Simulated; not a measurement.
In PBEsol (plane waves, PAW), Hf₂O₃ in the tetragonal phase (P-4m2; Hf on 2g, O on 1a, O on 1b, O on 1d) relaxes to a = 3.531 Å, c = 4.997 Å. O on 1a has 4 nearest neighbours from 2.16 Å (tetrahedral); O on 1b has 4 nearest neighbours from 2.16 Å (tetrahedral); O on 1d has 4 nearest neighbours from 2.16 Å (tetrahedral). Against the elements it lies at -2.91 eV/atom, with no fitted shifts.

Electronic character: metallic (no gap). Gap from PBEsol with spin–orbit coupling: none (metallic).

The bulk modulus is 215 GPa.

The start of the workflow was typed in or built on a structure type; neither database checked (COD, Materials Project) lists it. Whether it is the stable phase at ambient conditions was not checked. The cell was relaxed with PBEsol under the symmetry of its start; its stability against distortions is not shown here. The run is not spin-polarised. The references are the lowest solids computed at this level, not always the standard phases (solids in place of the gases). Spin–orbit coupling is left out wherever it is not named.

Potentials: the earlier of the program's two PAW sets. The files were generated under PBE; for other functionals the program regenerates the frozen cores, and for LDA and PBEsol the local potential too.
